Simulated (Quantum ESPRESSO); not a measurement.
Field gradients of LiBH$_{4}$ from PBE PAW (JTH datasets; density from pw.x of a modified build of Quantum ESPRESSO, gradients reconstructed from it by a script), 30 Ha, k-mesh 4×5×4 through Γ:

```yaml
crystal:
  lattice:
    - [6.95080, 0.00000, 0.00000]
    - [0.00000, 4.33804, 0.00000]
    - [0.00000, 0.00000, 6.62037]
  atoms:
    - { symbol: Li, position: [0.15976, 0.25000, 0.10909] }
    - { symbol: Li, position: [0.84024, 0.75000, 0.89091] }
    - { symbol: Li, position: [0.34024, 0.75000, 0.60909] }
    - { symbol: Li, position: [0.65976, 0.25000, 0.39091] }
    - { symbol: B, position: [0.30346, 0.25000, 0.42830] }
    - { symbol: B, position: [0.69654, 0.75000, 0.57170] }
    - { symbol: B, position: [0.19654, 0.75000, 0.92830] }
    - { symbol: B, position: [0.80346, 0.25000, 0.07170] }
    - { symbol: H, position: [0.30361, 0.52588, 0.92205] }
    - { symbol: H, position: [0.69639, 0.47412, 0.07795] }
    - { symbol: H, position: [0.19639, 0.47412, 0.42205] }
    - { symbol: H, position: [0.80361, 0.52588, 0.57795] }
    - { symbol: H, position: [0.80361, 0.97412, 0.57795] }
    - { symbol: H, position: [0.19639, 0.02588, 0.42205] }
    - { symbol: H, position: [0.69639, 0.02588, 0.07795] }
    - { symbol: H, position: [0.30361, 0.97412, 0.92205] }
    - { symbol: H, position: [0.90818, 0.25000, 0.92438] }
    - { symbol: H, position: [0.09182, 0.75000, 0.07562] }
    - { symbol: H, position: [0.59182, 0.75000, 0.42438] }
    - { symbol: H, position: [0.40818, 0.25000, 0.57562] }
    - { symbol: H, position: [0.39976, 0.25000, 0.27407] }
    - { symbol: H, position: [0.60024, 0.75000, 0.72593] }
    - { symbol: H, position: [0.10024, 0.75000, 0.77407] }
    - { symbol: H, position: [0.89976, 0.25000, 0.22593] }
```
The cell was made here from a computed Materials Project entry: H9 and its equivalents moved by 0.04 Å along (0.46, 0.07, -0.89), space group kept. The parent is LiBH4 in Pnma; whether this form has been observed was not checked. Stability against distortions was not tested.

Vzz is the sum of three terms, each taken along its main axis: the smooth valence density, the ions (nucleus and frozen core) with the augmentation charges of all other spheres, and the all-electron minus smooth density in the atom's own sphere. The split hangs on the datasets.  Cores are frozen. Against all-electron runs on small test molecules, this scheme's |Vzz| missed by −3 to +1 % on H.

```csv
site,smooth valence density,ions and other spheres,own sphere,Vzz (a.u.)
"H1 (atoms 9, 10, 11, 12, 13, 14, …)",-0.296,0.470,?,?
"H2 (atoms 17, 18, 19, 20)",-0.249,0.428,?,?
"H3 (atoms 21, 22, 23, 24)",-0.280,0.453,?,?
```

Question: What belongs in the gaps?

Answer: 
- H1 (atoms 9, 10, 11, 12, 13, 14, …), own sphere: -0.001
- H1 (atoms 9, 10, 11, 12, 13, 14, …), Vzz (a.u.): 0.173
- H2 (atoms 17, 18, 19, 20), own sphere: -0.001
- H2 (atoms 17, 18, 19, 20), Vzz (a.u.): 0.178
- H3 (atoms 21, 22, 23, 24), own sphere: -0.001
- H3 (atoms 21, 22, 23, 24), Vzz (a.u.): 0.173
